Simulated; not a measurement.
MnF2:
```xyz
6
Lattice="3.4416 -3.4416 0.0000 3.4416 3.4416 0.0000 0.0000 0.0000 3.2939" Properties=species:S:1:pos:R:3 pbc="T T T"
Mn     0.0000     0.0000     0.0000
Mn     3.4416     0.0000     1.6470
F      4.7917     0.0000     0.0000
F      3.4416    -2.0915     1.6470
F      2.0915     0.0000     0.0000
F      3.4416     2.0915     1.6470
```
The run is spin-polarised; directions of the spins, atom by atom: ↑ ↓ 0 0 0 0.

Relaxed with r²SCAN.

Task: Give the Bader charges and basin volumes of the independent atoms, r²SCAN in a plane-wave PAW code.

Result: 

```csv
atom,Bader charge (e),Bader volume (Å³)
Mn1,+1.64,10.1
F3,-0.82,14.5
```

Space group P4_2/mnm (rutile). The cell was relaxed with r²SCAN under the symmetry of its start, as lowered by the spin order. Magnetic state: antiferromagnetic, chosen from 5 collinear starts compared on coarse meshes (ties went to the first, and starts can fall back to one state), not a proven ground state. Other orbital occupations within this spin state were not tried. No Hubbard U is applied.

Potentials: the later of the program's two PAW sets.
